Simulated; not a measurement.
GaAgSe₂:
Space group I-42d (No. 122); a = 5.9160 Å, b = 5.9160 Å, c = 11.1048 Å, α = 90.00°, β = 90.00°, γ = 90.00°

```json
[
 {"atom": "Ag", "site": "4a", "symmetry": "-4..", "x": "0.0000", "y": "0.0000", "z": "0.0000"},
 {"atom": "Ga", "site": "4b", "symmetry": "-4..", "x": "0.0000", "y": "0.0000", "z": "0.5000"},
 {"atom": "Se", "site": "8d", "symmetry": ".2.", "x": "0.2751", "y": "0.2500", "z": "0.1250"}
]
```
(The calculation used a cell of 8 atoms; values per cell refer to that cell.)

Relaxed at zero pressure with the unnamed program at the PBEsol level (PAW).

**Question.** The volume is raised by 9 % and shape and atoms relax at that volume. What pressure results, and how do the axes share the change?

**Answer.** -4.2 GPa; a 2.7 %, b 2.7 %, c 3.4 %; the energy rises by 31 meV/atom.

**Question.** The gap sampled on the k-mesh is 0.23 eV before. And after?

**Answer.** 0.03 eV.

**Question.** Give the new structure.

**Answer.** 
Space group I-42d (No. 122); a = 6.0733 Å, b = 6.0733 Å, c = 11.4852 Å, α = 90.00°, β = 90.00°, γ = 90.00°

```tsv
atom	site	symmetry	x	y	z
Ag	4a	-4..	0.0000	0.0000	0.0000
Ga	4b	-4..	0.0000	0.0000	0.5000
Se	8d	.2.	0.2777	0.2500	0.1250
```

The phase is kept; no other phase was compared at this pressure.

The PBEsol relaxation kept the symmetry of its start. The run is not spin-polarised. Scalar-relativistic: spin–orbit coupling is off unless named, which matters more the heavier the elements.

Potentials: the later of the program's two PAW sets.
